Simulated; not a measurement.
Q: KHgAs in space group P6_3/mmc (No. 194; K on 2a, Hg on 2d, As on 2c) is relaxed with PBE in a plane-wave PAW code. What lattice parameters of the conventional cell result?

A: a = 4.610 Å, c = 10.246 Å.

Q: Is it a metal or does it have a gap at this level?

A: No gap at this level.

The workflow started from a Materials Project entry (that database holds measured and hypothetical structures alike); the Crystallography Open Database files this formula in space group No. 194, but the cells were not matched. Whether it is the stable phase at ambient conditions was not checked. The cell was relaxed with PBE under the symmetry of its start; of distortions, only those at the zone centre were tested. A small band overlap can be real or an error of a semilocal functional. Spin–orbit coupling is left out wherever it is not named.

Potentials: the later of the program's two PAW sets.
